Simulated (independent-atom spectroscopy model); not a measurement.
Simulated without chemical shifts from Dirac-Slater cross sections, dipole angular factors and TPP-2M paths; analyser transmission is flat. The TPP-2M gap parameter is set to 0, which shortens the paths if the solid is an insulator. Listed are full shells bound by more than 14 eV, with kinetic energy above 150 eV and area above 1 % of the strongest (a doublet is listed only if both partners pass the cuts on binding and kinetic energy, and then whole if its stronger partner passes 1 %); Auger lines and the 2s levels of N, O and F are left out, and shallow levels are bands in real solids. Conditions: photon energy 1486.7 eV, 60° between source and analyser; density 4.946 g/cm³.

Question: Every element of the compound shows at least one peak. Which elements are present, and in what ratio?

```csv
binding energy (eV),relative intensity
34.6,4.3
40.5,29.3
42.9,23.0
45.6,1.9
83.0,2.0
260.5,42.9
273.9,29.2
446.8,20.4
518.7,7.7
625.4,6.3
685.4,100.0
```

In this model the signal per atom, relative to the largest, is 1.00 for the peak at 260.5, 0.333 for the peak at 685.4.

Answer: ReF₇. Assignments: 34.6 Re 5p3/2, 40.5 Re 4f7/2, 42.9 Re 4f5/2, 45.6 Re 5p1/2, 83.0 Re 5s, 260.5 Re 4d5/2, 273.9 Re 4d3/2, 446.8 Re 4p3/2, 518.7 Re 4p1/2, 625.4 Re 4s, 685.4 F 1s. Intensity over signal per atom gives Re 42.9/1.00 ≈ 43, F 100.0/0.333 ≈ 300, in the ratio 1 : 7.
